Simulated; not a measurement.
**Question.** Name crystals whose computed values (PBEsol in a plane-wave PAW code) fall in these windows: Θ_D (K) 840 to 1200; highest Γ mode, no LO–TO term (cm⁻¹) 850 to 1100.

**Answer.** 

```
crystal                           Θ_D (K)  highest Γ mode, no LO–TO term (cm⁻¹)
--------------------------------  -------  ------------------------------------
AlB2, P6/mmm (Al on 1a, B on 2d)     1010                                   982
```
Others may fit too.

The cell was relaxed under the symmetry of its start.

Potentials: the later of the program's two PAW sets.
